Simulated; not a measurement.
**La$_{2}$SeO$_{2}$ in the program, vacancy hop by nudged elastic band**

Run with:

```bash
dft run input.yaml --threads 4 --pin off --max-ram 8192MiB --backend cpu --events-out ev --progress --plain --runs-dir out
```

Input:

```yaml
crystal:
  lattice:
    - [4.12721349, 7.14854345, 0.0]
    - [-4.127216, 7.1485449, 0.0]
    - [0.0, 0.0, 7.22415]
  atoms:
    - { symbol: La, position: [0.17204308, 0.16550341, 0.29448322] }
    - { symbol: La, position: [0.33279411, 0.33237038, 0.71165412] }
    - { symbol: O, position: [0.16773907, 0.16618617, 0.61774267] }
    - { symbol: O, position: [0.32946683, 0.33354575, 0.38292046] }
    - { symbol: Se, position: [-0.00487462, -1.6e-06, 0.00140189] }
    - { symbol: La, position: [0.16796224, 0.66836854, 0.28912913] }
    - { symbol: La, position: [0.33805327, 0.83349493, 0.70961875] }
    - { symbol: O, position: [0.3332347, 0.83232048, 0.3764253] }
    - { symbol: Se, position: [0.00231118, 0.50038779, 0.00168444] }
    - { symbol: La, position: [0.66747207, 0.16462176, 0.28678431] }
    - { symbol: La, position: [0.83101013, 0.33330456, 0.71065931] }
    - { symbol: O, position: [0.66541441, 0.17001289, 0.62358808] }
    - { symbol: O, position: [0.83850027, 0.33500954, 0.38238895] }
    - { symbol: Se, position: [0.50194488, -0.00372495, -0.00072804] }
    - { symbol: La, position: [0.66851895, 0.66567371, 0.28877093] }
    - { symbol: La, position: [0.8320283, 0.83096116, 0.7069563] }
    - { symbol: O, position: [0.66709864, 0.66301374, 0.61885089] }
    - { symbol: O, position: [0.83607809, 0.83154449, 0.38032515] }
    - { symbol: Se, position: [0.50121284, 0.49756096, -0.00108791] }
kpoints:
  mp_grid: { grid: [2, 2, 2] }
magnetization:
  spin_polarized: false
scf:
  occupations: { method: gaussian, width: 0.1 }
hamiltonian:
  pseudopotentials: { kind: paw }
  xc: pbe
basis:
  ecutwfc: 420
neb:
  images: 5
  relax_end_points: true
  climbing: true
  f_tol: 0.1
  max_iterations: 40
  order_check: false
  final_atoms:
    - { symbol: La, position: [0.17204308, 0.16550341, 0.29448322] }
    - { symbol: La, position: [0.33279411, 0.33237038, 0.71165412] }
    - { symbol: O, position: [0.16773907, 0.16618617, 0.61774267] }
    - { symbol: O, position: [0.32946683, 0.33354575, 0.38292046] }
    - { symbol: Se, position: [-0.00487462, -1.6e-06, 0.00140189] }
    - { symbol: La, position: [0.16796224, 0.66836854, 0.28912913] }
    - { symbol: La, position: [0.33805327, 0.83349493, 0.70961875] }
    - { symbol: O, position: [0.3332347, 0.83232048, 0.3764253] }
    - { symbol: Se, position: [0.00231118, 0.50038779, 0.00168444] }
    - { symbol: La, position: [0.66747207, 0.16462176, 0.28678431] }
    - { symbol: La, position: [0.83101013, 0.33330456, 0.71065931] }
    - { symbol: O, position: [0.66541441, 0.17001289, 0.62358808] }
    - { symbol: O, position: [0.83850027, 0.33500954, 0.38238895] }
    - { symbol: Se, position: [0.50194488, -0.00372495, -0.00072804] }
    - { symbol: La, position: [0.66851895, 0.66567371, 0.28877093] }
    - { symbol: La, position: [0.8320283, 0.83096116, 0.7069563] }
    - { symbol: O, position: [0.66709864, 0.66301374, 0.61885089] }
    - { symbol: O, position: [1.16863345, 0.6670037, 0.61984867] }
    - { symbol: Se, position: [0.50121284, 0.49756096, -0.00108791] }
```

Origin of the cell: a database entry, scaled a little.

The cell is 2×2×1 cells of La2SeO2 with one O taken out; atom 18 (O) hops into the empty site, 2.94 Å away before the end points are relaxed. All atoms were shaken by about 0.02 Å first.

Output (shortened):

```
Warning: neb: disabling space-group detection — the band's intermediate images generally break the endpoint symmetry, so no spatial operation reduces the k-mesh or symmetrises the density, ex […]
Pseudopotentials: kind: paw
Pseudopotential: La, paw, valence charge 11, recommended cutoff 420 eV (normal), La.paw
Pseudopotential: O, paw, valence charge 6, recommended cutoff 420 eV (normal), O.paw
Pseudopotential: Se, paw, valence charge 16, recommended cutoff 420 eV (normal), Se.paw
Functional definition: PBE
  exchange = pbe_x(kappa = kappa, mu = beta*pi^2/3)
  correlation = pbe_c(beta = beta)
parallel-image band execution: 4 concurrent image workers
NEB image 0
Crystal: 19 atoms, lattice volume = 426.277 Å³
Basis set: ecut = 420 eV, 8347 PW (Γ), exchange–correlation on 120×120×100 points (8 copies of the dense FFT grid, shifted against one another)
[… 9 lines left out …]
Initial density: superposition of atomic densities (neutral atoms: chi_scale 0, normalization atom), corrected by the library's trained network
Functional: x = pbe(κ = 0.804, μ = 0.219515), c = pbe(β = 0.066725)
SCF iter   1: F=—  HF=-75887.312593 eV  Δρ=5.18e-3  dr2=3.40e-1
SCF iter   2: F=—  HF=-75887.258049 eV  Δρ=3.10e-3  dr2=9.32e-2  defer=100
SCF iter   3: F=—  HF=-75887.246786 eV  Δρ=3.06e-3  dr2=3.90e-2  defer=100
[… 4 lines left out …]
SCF iter   8: F=—  HF=-75887.239400 eV  Δρ=1.75e-5  dr2=1.68e-6  defer=100
SCF iter   9: F=—  HF=-75887.239401 eV  Δρ=5.49e-6  dr2=2.18e-7  defer=100
SCF iter  10: F=-75887.239401 eV  HF=-75887.239401 eV  Δρ=2.09e-6  dr2=2.92e-8
NEB iter   1: max|band force component| = 2.677e0 eV/Å  barrier→ = 1.7507 eV  barrier← = 1.7507 eV  Δτ_max = 0.2000 Å  (78 SCF iters)
NEB iter   2: max|band force component| = 1.024e0 eV/Å  barrier→ = 1.3534 eV  barrier← = 1.3534 eV  Δτ_max = 0.1171 Å  (60 SCF iters)
NEB iter   3: max|band force component| = 2.063e-1 eV/Å  barrier→ = 1.1023 eV  barrier← = 1.1023 eV  CI = image 3  Δτ_max = 0.0150 Å  (56 SCF iters)
NEB iter   4: max|band force component| = 9.876e-2 eV/Å  barrier→ = 1.0936 eV  barrier← = 1.0936 eV  CI = image 3  Δτ_max = 0.0107 Å  (43 SCF iters)
NEB iter   5: max|band force component| = 1.155e-1 eV/Å  barrier→ = 1.0911 eV  barrier← = 1.0911 eV  CI = image 3  Δτ_max = 0.0160 Å  (7 SCF iters)
NEB iter   6: max|band force component| = 4.160e-2 eV/Å  barrier→ = 1.0910 eV  barrier← = 1.0910 eV  CI = image 3  Δτ_max = 0.0000 Å  (39 SCF iters)
--- NEB band (7 images, 6 band iterations, 283 SCF iterations, 81 more in tests of the images' electronic states and relaxations of end points) ---
  forward barrier  = 1.090981 eV
  backward barrier = 1.090978 eV
  lagrangian_above_aufbau_ev (what the smearing adds, to first order; not taken off the barriers): saddle image -0.017389 eV, end points -0.000210 and -0.000210 eV
  climbing image's point = of an order that was not read
  energies are F+E_penalty+E_count in eV, relative to image 0
  image     s (Å)  Δ vs image 0  max|band force component| (eV/Å)
      0    0.0000      0.000000                                 —
      1    0.4758      0.281355                          4.160e-2
      2    0.9515      0.833464                          4.075e-2
  *   3    1.4270      1.090981                          5.991e-3
      4    1.9026      0.833312                          4.030e-2
      5    2.3783      0.281043                          4.114e-2
      6    2.8543      0.000003                                 —
```

The converged band:

```
image  path over all atoms (Å)  ΔF (eV)   O x      y  z (Å)
    0                     0.00    0.000  0.08  11.96   2.77
    1                     0.48    0.281  0.40  12.14   3.04
    2                     0.95    0.833  0.72  12.33   3.33
    3                     1.43    1.091  1.04  12.51   3.61
    4                     1.90    0.833  1.36  12.69   3.90
    5                     2.38    0.281  1.67  12.88   4.18
    6                     2.85    0.000  1.99  13.06   4.45
```

Highest image (3), forces in eV/Å:

```xyz
19
Lattice="4.127 7.149 0.000 -4.127 7.149 0.000 0.000 0.000 7.224" Properties=species:S:1:pos:R:3:forces:R:3 pbc="T T T" image=3
La    0.011    2.387    2.110   -0.001    0.000    0.001
La    0.156    4.690    5.122    0.003    0.003    0.005
O    -0.028    2.364    4.512   -0.001    0.000   -0.004
O     0.001    4.770    2.747    0.002    0.002   -0.004
Se    0.002    0.007    0.001    0.001   -0.001    0.000
La   -1.942    6.025    1.880   -0.001   -0.001    0.006
La   -2.049    8.510    5.122    0.004    0.001    0.006
O    -2.058    8.335    2.747    0.003    0.001   -0.004
Se   -2.054    3.569    0.001   -0.001    0.001    0.000
La    1.919    6.035    2.103   -0.003   -0.003   -0.005
La    2.064    8.338    5.115    0.001    0.000   -0.001
O     2.074    5.955    4.478   -0.002   -0.002    0.004
O     2.103    8.360    2.713    0.001    0.000    0.005
Se    2.058    3.569    0.137   -0.001   -0.001   -0.003
La   -0.003    9.363    2.103   -0.004   -0.001   -0.005
La   -0.111   11.848    5.345    0.002    0.001   -0.006
O     0.005    9.538    4.478   -0.003   -0.001    0.004
O     1.038   12.511    3.613    0.000    0.000    0.000
Se    0.017    7.156   -0.136    0.001    0.001    0.003
```

Barrier of this path: 1.09 eV forwards, 1.09 eV backwards, after 6 band iterations.

Caveats: no spin, though holes on the anions or broken bonds may carry moments; no spin-orbit coupling, though heavy elements are present; the k mesh is coarse if the cell is a metal; a small cell with a neutral vacancy and no spin, whose shape can make like sites unlike; the cell is held at a rescaled volume, and strain moves barriers; the hop was drawn among near neighbours and need not be the easiest path; few images and a loose tolerance, and neither the top nor the ends were tested for their order.

Time: 3.7 min on 4 threads of Intel(R) Xeon(R) 6975P-C (Granite Rapids), on a shared host, peak memory 3 GiB, from the program's own first density.
